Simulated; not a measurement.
CsCl (rock salt, Fm-3m) at seven volumes, the unnamed program at the PBEsol level (PAW), scaled uniformly. One row is withheld.

| V (Å³/atom) | P (GPa) | gap on the k-mesh (eV) |
|---|---|---|
| 37.337 | ? | ? |
| 38.568 | 1.07 | 5.01 |
| 39.798 | 0.48 | 4.95 |
| 41.029 | 0.00 | 4.90 |
| 42.260 | -0.40 | 4.83 |
| 43.491 | -0.74 | 4.76 |
| 44.722 | -1.01 | 4.70 |

**Question.** Fit the shown pressures and predict the withheld one.

**Answer.** Third-order Birch–Murnaghan: P = (3/2)B₀(x^(7/2) − x^(5/2))[1 + (3/4)(B′ − 4)(x − 1)] with x = (V₀/V)^(2/3). Least squares on the six rows gives V₀ = 41.025 Å³/atom, B₀ = 14.71 GPa, B′ = 5.27. At V = 37.337, x = 1.0648 and P = 1.78 GPa. The run itself gave 1.78 GPa.

**Question.** Do the same for the gap.

**Answer.** A parabola in y = ln(V/V₀) gives E_g = 4.89 + (-2.0)y + (-3)y² eV; at y = -0.0942 that is 5.06 eV. The run gave 5.07 eV.

The workflow started from a Materials Project entry (that database holds measured and hypothetical structures alike); the Crystallography Open Database files this formula in space group No. 225, but the cells were not matched. It is not the phase usual at ambient conditions (space group No. 221). The cell was relaxed with PBEsol under the symmetry of its start; whether a distortion lowers the energy is not shown. Scalar-relativistic: spin–orbit coupling is off unless named, which matters more the heavier the elements.

Potentials: the earlier of the program's two PAW sets. The files were generated under PBE; for other functionals the program regenerates the frozen cores, and for LDA and PBEsol the local potential too.
